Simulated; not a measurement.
CmAs (rocksalt structure)

Computed with an electronic-structure code (plane waves, PAW, 420 eV cutoff): PBE, scalar-relativistic, collinear spin, Γ-centred 10×10×10 mesh, 0.05 eV Gaussian smearing; PAW files: the program's generated set soft_2.

```
Cm As
1.0
     0.00000    2.96473    2.96473
     2.96473    0.00000    2.96473
     2.96473    2.96473    0.00000
Cm As
1 1
Direct
  0.50000 0.50000 0.50000
  0.00000 0.00000 0.00000
```

The start was a prototype's sites filled with these elements; the Crystallography Open Database holds the compound in this structure.

Magnetic state: ferromagnetic, site spin moments Cm 6.71; As -0.08 μB.

The run above is the reference. The same cell was run again with other input settings; several of them aren't fit for production, so the rows show the settings' effect and aren't properties of the material.

| keys changed | outcome | ΔE (meV/atom) | P (GPa) | gap on the mesh (eV) | cell moment (μB) | largest force component (eV/Å) | SCF iterations | rough core-seconds | new warnings |
| --- | --- | --- | --- | --- | --- | --- | --- | --- | --- |
| none (reference) | converged | 0.0 | 0.0 | metal | 6.97 | 0.000 | – | – | – |
| hamiltonian.dispersion: "d3bj"; scf.occupations.method: "gaussian" → "fermi_dirac"; scf.occupations.width: 0.05 → 0.01 | converged | – | -4.7 | metal | 6.97 | 0.000 | 11 | 8 | – |
| kpoints.mp_grid.grid: [10, 10, 10] → [15, 15, 15]; scf.mixing.preconditioner: "local_kerker"; scf.convergence.dr2_threshold: 1e-05 | converged | 0.1 | 0.0 | metal | 6.98 | 0.000 | 9 | 15 | force scf threshold loose; stress scf threshold loose |
| basis.ecutrho_ratio: 4 → 9; hamiltonian.hubbard: {"sites": [{"species": "Cm", "l": "f", "u_eff": 4.0}], "double_counting": "amf"}; scf.n_extra_bands: 2 | refused | – | – | – | – | – | 0 | 0.17 | – |
| scf.lower_state_search: "standard"; scf.eigensolver.kind: "davidson" | converged | 0.0 | 0.0 | metal | 6.97 | 0.000 | 11 | 11 | – |
| basis.xc_grid: 3; scf.convergence.dr2_threshold: 1e-09 | converged | 0.0 | 0.0 | metal | 6.97 | 0.000 | 12 | 7 | stress scf threshold loose |

ΔE is the energy with the smearing extrapolated to zero. It is left out where the change alters the Hamiltonian or the spin treatment. The varied runs start from atomic densities (corrected by the program's trained start where that serves), with the default search for lower states unless a row changes it, while the reference went on from a saved state, so a magnet may end in another state whatever the setting.

- Message for «basis.ecutrho_ratio: 4 → 9; hamiltonian.hubbard: {"sites": [{"species": "Cm", "l": "f", "u_eff": 4.0}], "double_counting": "amf"}; scf.n_extra_bands: 2»: inconsistent input (scf.n_extra_bands): n_bands = 19 cannot host the net starting moment |Σ_I m_I| = 7.0000 μB: with N_el = 33 the majority spin channel must hold (N_el + |M|)/2 = 20.0000 electrons at no more than one per band — at least 20 bands (19 bands cap the reachable moment at 2·n_bands − N_el = 5.0000 μB); …

What happens with these changes: scf.mixing.algorithm: "msr1"; scf.mixing.beta: 0.5; basis.ecutwfc: 420 → "600 eV"; kpoints.mp_grid.grid: [10, 10, 10] → [5, 5, 5]?

outcome converged, ΔE (meV/atom) 8.6, P (GPa) 0.3, gap on the mesh (eV) metal, cell moment (μB) 6.99, largest force component (eV/Å) 0.000, SCF iterations 10, rough core-seconds 3.

The pair part of a dispersion correction pulls inward (a three-body part mostly pushes out), and in metals and ionic crystals with large ions it often overbinds.

3 further runs (cut off, refused for memory, with changed atoms or starts, or in doubt) are left out.

Of the reference: Without a U the 5f levels of Cm lie too near the Fermi level, so their share of the states there, and what hangs on it, is overstated. These numbers lack spin–orbit coupling. The run wasn't fully tested for a lower electronic state. Site moments are of spin, integrated over atomic spheres.
